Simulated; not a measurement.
## RaSi2 (space group P-3m1, from a cell of BaSi2)

The computed numbers are results of PBEsol, scalar-relativistic (no spin polarisation) in a plane-wave PAW code at 600 eV, Γ-centred 10×10×6 mesh, 0.05 eV Gaussian smearing. The datasets are the program's generated set soft_2.

```
Ra Si
1.0
     4.05581    0.00000    0.00000
    -2.02791    3.51243    0.00000
     0.00000    0.00000    5.46707
Ra Si
1 2
Direct
  0.00000 0.00000 0.00000
  0.33333 0.66667 0.44137
  0.66667 0.33333 0.55863
```

The cell came from substitution into a structure type; whether the compound takes it is for experiment to say.

The cell is relaxed to zero pressure at this level.

The cell has space group P-3m1 (read at 0.01 Å). In it the stress is 0.00, 0.00, -0.01, 0.00, 0.00, 0.00 GPa and the largest force component 0.001 eV/Å. Each change below starts from this cell, without further relaxation. Stress is in GPa, positive in compression, in the order xx, yy, zz, yz, xz, xy; energies are counted from the cell above and are free energies with the smearing's entropy, which match forces and stress in a metal.

One atom was moved along a Cartesian axis, and these forces appeared. Which atom, and about how far?
```
atom  Fx (eV/Å)      Fy      Fz
 Ra1      0.000   0.297   0.054
 Si2      0.000   1.297  -0.141
 Si3      0.000  -1.593   0.087
```

Atom 3 (Si) is moved by 0.20 Å along y; the energy changes by 166.6 meV per cell.

What stress follows from an engineering strain of -2 % in yy, atoms carried along?

0.62, 2.45, 0.58, 0.53, 0.00, 0.00 GPa; the energy changes by 11.3 meV per cell.
```
atom  Fx (eV/Å)      Fy      Fz
 Ra1      0.000   0.000   0.000
 Si2      0.000  -0.122  -0.001
 Si3      0.000   0.122   0.001
```
The change of the stress over the strain gives a clamped-atom stiffness of about 122 GPa for this component, a secant value that lies under the elastic constant in tension and over it in compression, by several per cent for each per cent of strain.
In a harmonic crystal the energy would rise by V(½Cε² − σ₀ε), with σ₀ the stress of the unstrained cell, = 11.9 meV, close to the run's value; the rest has the sign of the anharmonic part, which a secant stiffness overstates.

For elements this heavy, spin–orbit coupling would shift levels and gaps; it isn't included here.

Cost: 3 timed runs behind this (PBEsol single point; inputs of 3 atoms) needed 12 to 29 s of wall time each, on 4 threads of Arm Neoverse V1. Launch command: `dft run input.yaml --threads 4 --pin off --max-ram 4096MiB --backend cpu --events-out ev --progress --plain --runs-dir out`. The hosts were shared, so the times are rough. The program was a development build.
